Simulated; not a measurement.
WSe₂:
```
CELL_PARAMETERS angstrom
      3.30558     0.00000     0.00000
      0.00000     5.94988     0.00000
      0.00000     0.00000    34.00000
ATOMIC_POSITIONS crystal
  W  0.25000 0.81050 0.50251
  W  0.75000 0.18950 0.49749
  Se 0.75000 0.91623 0.55564
  Se 0.25000 0.42321 0.54125
  Se 0.25000 0.08377 0.44436
  Se 0.75000 0.57679 0.45875
```
Free-standing layer in the xy plane with vacuum along z and no interaction between images.

Relaxed with PBE. Special points in fractions of this cell's reciprocal vectors: Γ (0.000, 0.000, 0.000); X (0.500, 0.000, 0.000); S (0.500, 0.500, 0.000); Y (0.000, 0.500, 0.000).

Problem. List the band energies nearest the Fermi level at these points for PBE in a plane-wave PAW code.

Solution. In eV from the Fermi level; about four levels below and three above (degenerate sets whole), none deeper than 8.9 eV; points with the same levels are listed once.

```tsv
k	below	above
Γ	-0.98 -0.77 -0.37 -0.03	0.64 1.04 1.90
X	-2.02 -2.02 -1.48 -1.48	2.08 2.08 2.29 2.29
S	-2.04 -2.04 -1.01 -1.01	1.94 1.94 2.72 2.72
Y	-1.33 -1.14 -0.92 -0.81	0.32 0.40 2.03
```

Space group P2_1/m (1T′-type). The layer was typed in or built on a layer type; whether it exists free-standing was not checked. Symmetry was held in the PBE relaxation; its stability against distortions is not shown here. No spin polarisation was allowed. Spin–orbit coupling is left out wherever it is not named.

Potentials: the later of the program's two PAW sets.
